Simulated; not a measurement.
A short materials screen. Surface loss at microwave frequencies, Drude damping in the near infrared and electronic heat conduction all follow from the resistivity and the plasma energy of a metal.

The reference row is fcc Ag. Frequency 100 GHz, photon energy 1.0 eV, T = 300 K, Lorenz number 2.44×10⁻⁸ WΩ/K². All rows are cubic metals, run without spin polarisation.

Methods, by column: resistivity, plasma energy, N(E_F): PBEsol, Boltzmann equation with harmonic phonons, 300 K, mean over directions.

Not checked to be the ambient phase: LaPd3 (Cu3Au type); LaSb (rock salt); La3InN (anti-perovskite); MgLa (CsCl type). Spin–orbit coupling is left out unless named.

```csv
crystal,ρ (μΩ·cm),ħω_p (eV),N(E_F) (states/eV/atom)
"fcc Ag, reference",1.6,9.2,0.26
LaPd3 (Cu3Au type),7.5,4.5,0.23
LaSb (rock salt),41,1.6,0.13
La3InN (anti-perovskite),33,3.6,0.53
MgLa (CsCl type),41,3.8,1.13
```

Working rules: R_s = √(πfμ₀ρ) = 6.283 mΩ × √(f ρ); ħγ = ħε₀ω_p²ρ = 0.1345 meV × (ħω_p)² ρ; quality = ω/γ; κ_e = L₀T/ρ = 732/ρ.

From the table, find surface resistance, damping ħγ, Drude quality and electronic κ for LaSb (rock salt).


1. R_s = 6.283 × √(100 × 41) = 400 mΩ
2. ħγ = 0.1345 × 1.6² × 41 = 14.1 meV
3. Drude quality: 1000/14.1 = 71
4. κ_e = 732/41 = 18 W/(m·K)

Rank all rows by Drude quality, highest first.

The same steps for every row:

| crystal | surface resistance (mΩ) | damping ħγ (meV) | Drude quality | electronic κ (W/(m·K)) |
|---|---|---|---|---|
| fcc Ag, reference | 79 | 18.2 | 55 | 460 |
| LaPd3 (Cu3Au type) | 170 | 20.4 | 49 | 98 |
| LaSb (rock salt) | 400 | 14.1 | 71 | 18 |
| La3InN (anti-perovskite) | 360 | 57.5 | 17 | 22 |
| MgLa (CsCl type) | 400 | 79.6 | 13 | 18 |

Ranking by Drude quality, highest first: LaSb (rock salt) (71 ± 13) ≈ fcc Ag (55 ± 10) ≈ LaPd3 (Cu3Au type) (49 ± 9.2), La3InN (anti-perovskite) (17 ± 3.2) ≈ MgLa (CsCl type) (13 ± 2.4). The ± follows from allowances picked for this note (resistivity 12 %, plasma energy 4 %, 12 % for the model), carried to first order and added in quadrature; ≈ joins neighbours closer than their two ± added in quadrature. At the edge of that rule, so that a last digit could turn the call: fcc Ag and LaSb (rock salt); La3InN (anti-perovskite) and MgLa (CsCl type). On this figure 0 of 4 candidates do clearly better than the reference.

Only phonon scattering is included, so films lose more. Interband absorption, often the larger optical loss, is outside the Drude quality. Resistivities move by up to 12 % from half the mesh. The rows are a sample of cubic metals; oxides, V to Ni (no spin in these runs) and Tl, Pb, Bi were not drawn. Limits of the draw: cubic metals without O, V to Ni, Tl, Pb or Bi. As a rule kept out of such tables: 4f compounds, open-shell compounds run without a Hubbard term, cells found unstable in the tests at hand, cells close to a higher symmetry, and runs set to a pressure or over 12 % in volume from the crystal's fullest run.
